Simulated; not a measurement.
# YNb6Sn6: gradients before and after relaxing the atoms

Start: a refined structure from the COD, taken as it stands.

```
CELL_PARAMETERS angstrom
5.74980 0.00000 0.00000
-2.87490 4.97947 0.00000
0.00000 0.00000 9.50030
ATOMIC_POSITIONS crystal
Y 0.00000 0.00000 0.50000
Nb 0.50000 0.00000 0.25074
Nb 0.50000 0.50000 0.25074
Nb 0.00000 0.50000 0.25074
Nb 0.00000 0.50000 0.74926
Nb 0.50000 0.50000 0.74926
Nb 0.50000 0.00000 0.74926
Sn 0.00000 0.00000 0.17046
Sn 0.00000 0.00000 0.82954
Sn 0.66667 0.33333 0.00000
Sn 0.33333 0.66667 0.00000
Sn 0.66667 0.33333 0.50000
Sn 0.33333 0.66667 0.50000
```

Atom numbers follow the list; atoms alike are taken as one site, whose name carries the number of the first.

Computed with an electronic-structure code: DFT, PBE, plane waves and PAW, scalar-relativistic, 420 eV cutoff, Γ-centred 7×7×4 k-points, Fermi–Dirac smearing 0.05 eV.

The largest force at the start is 0.033 eV/Å. Relaxing the ions at fixed cell moves them by 0.007 Å at most (atom 8, Sn) and 0.003 Å rms.

| site | atom | moved (Å) | first shell before | first shell after | V_zz before (10²¹ V/m²) | η before |
| --- | --- | --- | --- | --- | --- | --- |
| Y | 1 | 0.000 | 8 Sn at 3.13–3.32 Å, 12 Nb at 3.72 Å | 8 Sn at 3.14–3.32 Å, 12 Nb at 3.72 Å | -2.71 | 0.00 |
| Nb | 2 | 0.001 | 4 Nb at 2.87 Å, 6 Sn at 2.89–2.97 Å | 4 Nb at 2.87 Å, 6 Sn at 2.89–2.98 Å | -11.27 | 0.85 |
| Sn8 | 8 | 0.007 | 6 Nb at 2.97 Å, 1 Y at 3.13 Å, 7 Sn at 3.24–3.69 Å | 6 Nb at 2.98 Å, 1 Y at 3.14 Å, 7 Sn at 3.22–3.69 Å | 16.98 | 0.00 |
| Sn10 | 10 | 0.000 | 6 Nb at 2.90 Å | 6 Nb at 2.90 Å | -26.0 | 0.00 |
| Sn12 | 12 | 0.000 | 6 Nb at 2.89 Å, 3 Y at 3.32 Å, 3 Sn at 3.32 Å | 6 Nb at 2.89 Å, 3 Y at 3.32 Å, 3 Sn at 3.32 Å | -20.7 | 0.00 |

Problem. How do the gradients change?

Solution. 

| site | atom | V_zz after | η after | change of V_zz |
| --- | --- | --- | --- | --- |
| Y | 1 | -2.66 | 0.00 | +0.05 |
| Nb | 2 | -11.26 | 0.85 | +0.01 |
| Sn8 | 8 | 16.65 | 0.00 | -0.33 |
| Sn10 | 10 | -26.0 | 0.00 | +0.01 |
| Sn12 | 12 | -20.7 | 0.00 | -0.02 |

The largest change of V_zz is on Sn8, from 16.98 to 16.65. In per cent, |V_zz| changes by -2 on Y, 0 on Nb, -2 to 0 on Sn (all sites that start above 2).

At this cell the principal stresses reach 5 GPa in size with PBE, which can matter for small gradients. The run finds no gap above 0.1 eV (a metal, or nearly one), so the gradients can move by 10 % or more with the k-mesh. Without spin–orbit coupling (the program notes it for Nb, Sn and Y) the gradients can shift by some per cent, and by up to a factor of two, as the program warns.

Of two timed runs behind this (inputs of 13 atoms), the shorter took 65 s of wall time and the longer 2.2 min, on one thread of Arm Neoverse V1. Launch command: `dft run input.yaml --threads 1 --pin off --max-ram 3072MiB --backend cpu --events-out ev --progress --plain --runs-dir out`. The hosts were shared, so the times are rough. The program was a development build.
